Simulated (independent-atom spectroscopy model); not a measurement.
**K₃P: core-loss edges**

Material: K₃P, density 1.747 g/cm³ (from a cell in the Crystallography Open Database). Calculated core-loss signals from Born partial cross sections, each subshell integrated from its own tabulated edge; fine structure, white lines and giant resonances are missing. The tabulated P 2p energy lies about 5 eV above that of elemental phosphorus, near the values of phosphates. Listed are K, p, d and f edges from 35 to 3200 eV; where a pair is split by more than 0.35 of the window only the lower edge is given, and overlap of windows is ignored.

Conditions: 200 keV beam, collection semi-angle 50 mrad, window 100 eV.

| edge (eV) | assignment | relative intensity | cross section (b) |
| --- | --- | --- | --- |
| 135 | P L2,3 | 97.5 | 70600 |
| 295 | K L2,3 | 100.0 | 24100 |
| 2146 | P K | 0.14 | 100 |
